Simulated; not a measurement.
A starting guess for SiBMo:

```
CELL_PARAMETERS angstrom
      1.52110    -6.62850     0.00000
      1.52110     6.62850     0.00000
      0.00000     0.00000     2.93860
ATOMIC_POSITIONS crystal
  Si 0.69871 0.30129 0.25000
  Si 0.30129 0.69871 0.75000
  B  0.46636 0.53364 0.75000
  B  0.53364 0.46636 0.25000
  Mo 0.08953 0.91047 0.75000
  Mo 0.91047 0.08953 0.25000
```

Problem. What pressure and largest force component does the unnamed program at the r²SCAN level (PAW) find here?

Solution. 39.1 GPa and 3.95 eV/Å.

Problem. Cell and atoms are relaxed under the start's symmetry. What changes?

Solution. The volume grows by 10.6 % and the energy changes by -250 meV/atom; space group Cmcm. Structure at the end of this first relaxation, on a coarse k-mesh:
```
CELL_PARAMETERS angstrom
      1.56655    -6.65514     0.00000
      1.56655     6.65514     0.00000
      0.00000     0.00000     3.14298
ATOMIC_POSITIONS crystal
  Si 0.70228 0.29772 0.25000
  Si 0.29772 0.70228 0.75000
  B  0.46759 0.53241 0.75000
  B  0.53241 0.46759 0.25000
  Mo 0.10253 0.89747 0.75000
  Mo 0.89747 0.10253 0.25000
```

The start of the workflow was typed in or built on a structure type; neither database checked (COD, Materials Project) lists it. Whether it is the stable phase at ambient conditions was not checked. The cell was relaxed with r²SCAN under the symmetry of its start; whether a distortion lowers the energy is not shown. The run is not spin-polarised.

Potentials: the earlier of the program's two PAW sets. The files were generated under PBE; for other functionals the program regenerates the frozen cores, and for LDA and PBEsol the local potential too.
